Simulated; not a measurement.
A starting guess for Er3Si5:

```
CELL_PARAMETERS angstrom
      6.87033     0.00000     0.00000
     -3.43517     5.94988     0.00000
      0.00000     0.00000     4.21480
ATOMIC_POSITIONS crystal
  Er 0.00000 0.66407 0.00000
  Er 0.66407 0.00000 0.00000
  Er 0.33593 0.33593 0.00000
  Si 0.66667 0.33333 0.50000
  Si 0.33333 0.66667 0.50000
  Si 0.00000 0.31773 0.50000
  Si 0.31773 0.00000 0.50000
  Si 0.68227 0.68227 0.50000
```
Starting moments (μB, in the order of the atoms Er Er Er Si Si Si Si Si): 3.0 3.0 3.0 0.0 0.0 0.0 0.0 0.0.

Q: What pressure and largest force component does PBE (plane waves, PAW) find here?

A: -2.7 GPa and 0.55 eV/Å.

Q: Cell and atoms are relaxed under the start's symmetry. What changes?

A: The volume shrinks by 8.9 % and the energy changes by -51 meV/atom; space group P-62m. Structure at the end of this first relaxation, on a coarse k-mesh:
```
CELL_PARAMETERS angstrom
      6.58075     0.00000     0.00000
     -3.29037     5.69910     0.00000
      0.00000     0.00000     4.18574
ATOMIC_POSITIONS crystal
  Er 0.00000 0.64088 0.00000
  Er 0.64088 0.00000 0.00000
  Er 0.35912 0.35912 0.00000
  Si 0.66667 0.33333 0.50000
  Si 0.33333 0.66667 0.50000
  Si 0.00000 0.27173 0.50000
  Si 0.27173 0.00000 0.50000
  Si 0.72827 0.72827 0.50000
```

The start of the workflow was typed in or built on a structure type; neither database checked (COD, Materials Project) lists it. Whether it is the stable phase at ambient conditions was not checked. The cell was relaxed with PBE under the symmetry of its start; whether a distortion lowers the energy is not shown. The runs shown start from the moments given; the last run of the workflow is ferromagnetic, the only order run, not a proven ground state. The 4f shell is in the valence, and the state reached may lie above the lowest one. No Hubbard U is applied. Spin–orbit coupling is left out wherever it is not named.

Potentials: the earlier of the program's two PAW sets.
